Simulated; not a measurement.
HgIBr:
```cif
data_Br4Hg4I4
_chemical_formula_sum 'Hg4 I4 Br4'
_space_group_name_H-M_alt 'Cmc21'
_space_group_IT_number 36
_space_group_name_Hall 'C 2c -2'
_cell_length_a 4.70241
_cell_length_b 7.21304
_cell_length_c 13.14996
_cell_angle_alpha 90.000
_cell_angle_beta 90.000
_cell_angle_gamma 90.000
loop_
_atom_site_label
_atom_site_type_symbol
_atom_site_symmetry_multiplicity
_atom_site_Wyckoff_symbol
_atom_site_fract_x
_atom_site_fract_y
_atom_site_fract_z
_atom_site_occupancy
Hg1 Hg 4 a 0.00000 0.15987 0.50082 1
I1 I 4 a 0.00000 0.10807 0.13733 1
Br1 Br 4 a 0.00000 0.41583 0.37385 1
```
(The calculation used a cell of 6 atoms; values per cell refer to that cell.)

Relaxed at zero pressure with DFT-r²SCAN+D4 with PAW potentials.

### Question
The volume is raised by 6 % and shape and atoms relax at that volume. What pressure results, and how do the axes share the change?

### Answer
-0.4 GPa; a 3.4 %, b 0.5 %, c 2.0 %; the energy rises by 3 meV/atom.

### Question
The gap sampled on the k-mesh is 2.51 eV before. And after?

### Answer
2.63 eV.

### Question
Give the new structure.

### Answer

Space group Cmc2₁ (No. 36); a = 4.8619 Å, b = 7.2467 Å, c = 13.4191 Å, α = β = γ = 90.00°

```json
[
 {"atom": "Hg", "site": "4a", "symmetry": "m..", "x": "0.0000", "y": "0.1604", "z": "0.5010"},
 {"atom": "I", "site": "4a", "symmetry": "m..", "x": "0.0000", "y": "0.1057", "z": "0.1344"},
 {"atom": "Br", "site": "4a", "symmetry": "m..", "x": "0.0000", "y": "0.4133", "z": "0.3766"}
]
```

The phase is kept; no other phase was compared at this pressure.

Space group Cmc2_1. The workflow started from a Materials Project entry (that database holds measured and hypothetical structures alike); the Crystallography Open Database copy checked does not list it. Its standing as an ambient phase is unchecked. The cell was relaxed with r²SCAN+D4 under the symmetry of its start; whether a distortion lowers the energy is not shown. Scalar-relativistic: spin–orbit coupling is off unless named, which matters more the heavier the elements.

Potentials: the later of the program's two PAW sets.
